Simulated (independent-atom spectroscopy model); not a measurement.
Simulated microprobe data: single-scattering Monte Carlo (8000 tracks, Dirac elastic cross sections, Joy-Luo stopping), k-ratios against notional pure-element standards, absorption on the way out, no fluorescence or Coster-Kronig feeding. H to Be give no line.

Task: At 20 keV and take-off angle 40° a compound of density 10.101 g/cm³ gives the k-ratios Pt Mα 0.842, S Kα 0.0945. It holds only these elements. What is its simplest formula?

Result: The composition follows by iterating the matrix correction: PtS, with mass fractions Pt 85.9 %, S 14.1 %. The matrix corrections, mass fraction over k-ratio, are Pt 1.02, S 1.49; the escaping fractions of the generated X-rays are Pt 0.68, S 0.47.

Run: 0.77 s of CPU time on 1 thread of Intel(R) Xeon(R) Processor @ 2.60GHz (shared host), peak memory 0.87 GiB. The time includes the standards where they had not yet been cached.
